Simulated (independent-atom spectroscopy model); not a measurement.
X-ray reflectivity of Ta / InP

Model calculation of the specular X-ray reflectivity by Parratt recursion with Névot-Croce roughness and Henke factors; no beam divergence or background; θ is the grazing angle of incidence, not 2θ. Photon energy 8047.8 eV; layers from the top.

```
layer  density (g/cm³)  thickness (nm)  roughness of its top (nm)
   Ta            15.09            26.9                       0.63
  InP             4.81       substrate                       0.77
```

```tsv
θ (°)	log₁₀ R
0.09	-0.01
0.13	-0.02
0.17	-0.03
0.21	-0.04
0.25	-0.04
0.29	-0.05
0.33	-0.07
0.37	-0.09
0.41	-0.11
0.45	-0.17
0.49	-0.38
0.53	-0.73
0.57	-1.12
0.61	-1.27
0.65	-1.31
0.69	-1.97
0.73	-1.67
0.77	-1.76
0.81	-2.42
0.85	-2.17
0.89	-2.07
0.93	-2.55
0.97	-2.80
1.01	-2.44
1.05	-2.60
1.09	-3.23
1.13	-2.99
1.17	-2.81
1.21	-3.12
1.25	-3.65
1.29	-3.27
1.33	-3.21
1.37	-3.60
1.41	-3.96
1.45	-3.59
1.49	-3.60
1.53	-4.04
1.57	-4.25
1.61	-3.93
1.65	-3.99
1.69	-4.43
1.73	-4.56
1.77	-4.29
1.81	-4.38
1.85	-4.81
1.89	-4.89
1.93	-4.66
1.97	-4.77
2.01	-5.16
2.05	-5.23
2.09	-5.05
2.13	-5.15
2.17	-5.52
2.21	-5.59
2.25	-5.44
2.29	-5.55
2.33	-5.88
2.37	-5.96
2.41	-5.84
2.45	-5.94
```

The reflectivity stays below one half from 0.49° on. Away from its ends the grid shows 12 minima deeper than 0.02 in log₁₀ R, and log₁₀ R is -5.9 at 2.45°.
